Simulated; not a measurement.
Cs3FeF6:
```yaml
crystal:
  lattice:
    - [0.00000, 4.73582, 4.73582]
    - [4.73582, 0.00000, 4.73582]
    - [4.73582, 4.73582, 0.00000]
  atoms:
    - { symbol: Cs, position: [0.25000, 0.25000, 0.25000] }
    - { symbol: Cs, position: [0.75000, 0.75000, 0.75000] }
    - { symbol: Cs, position: [0.50000, 0.50000, 0.50000] }
    - { symbol: Fe, position: [0.00000, 0.00000, 0.00000] }
    - { symbol: F, position: [0.79500, 0.20500, 0.20500] }
    - { symbol: F, position: [0.20500, 0.79500, 0.79500] }
    - { symbol: F, position: [0.20500, 0.79500, 0.20500] }
    - { symbol: F, position: [0.79500, 0.20500, 0.79500] }
    - { symbol: F, position: [0.20500, 0.20500, 0.79500] }
    - { symbol: F, position: [0.79500, 0.79500, 0.20500] }
```

Relaxed with r²SCAN. The run started spin-polarised and ended ferromagnetic, with 5 μB per cell. Special points in fractions of this cell's reciprocal vectors: Γ (0.000, 0.000, 0.000); X (0.500, 0.000, 0.500); U (0.625, 0.250, 0.625); K (0.375, 0.375, 0.750); L (0.500, 0.500, 0.500); W (0.500, 0.250, 0.750).

Task: List the band energies nearest the valence-band maximum at these points for DFT-r²SCAN with PAW potentials.

Result: In eV from the valence-band maximum; about four levels below and three above (degenerate sets whole), none deeper than 8.9 eV; points with the same levels are listed once.

```
k                                  below                above
---  -----------------------------------  -------------------
Γ ↑        -1.97 -1.97 -1.97 -0.33 -0.33       5.41 6.48 6.48
X ↑        -2.00 -2.00 -1.99 -0.32 -0.28       6.75 7.03 7.09
U ↑              -2.00 -1.99 -0.23 -0.15       6.75 7.11 7.20
L ↑                -1.94 -1.94 0.00 0.00  7.09 7.40 7.45 7.45
W ↑              -1.99 -1.99 -0.29 -0.11       6.82 6.82 7.57
Γ ↓  -2.02 -2.02 -2.02 -1.78 -1.78 -1.78       2.76 2.76 2.76
X ↓  -1.92 -1.92 -1.92 -1.90 -1.90 -1.78       2.72 2.80 2.80
U ↓              -2.01 -1.88 -1.81 -1.78       2.75 2.79 2.79
L ↓        -2.16 -2.16 -1.83 -1.79 -1.79       2.78 2.78 2.78
W ↓        -1.99 -1.99 -1.91 -1.78 -1.78       2.77 2.77 2.80
```

Space group Fm-3m. The first step of the workflow began from a Materials Project structure, measured or hypothetical; the Crystallography Open Database copy checked does not list it. Its standing as an ambient phase is unchecked. Symmetry was held in the r²SCAN relaxation; whether a distortion lowers the energy is not shown. Magnetic state: ferromagnetic, chosen from 3 collinear starts compared on coarse meshes (ties went to the first, and starts can fall back to one state), not a proven ground state. Other orbital occupations within this spin state were not tried. No Hubbard U is applied. Spin–orbit coupling is left out wherever it is not named.

Potentials: the later of the program's two PAW sets.
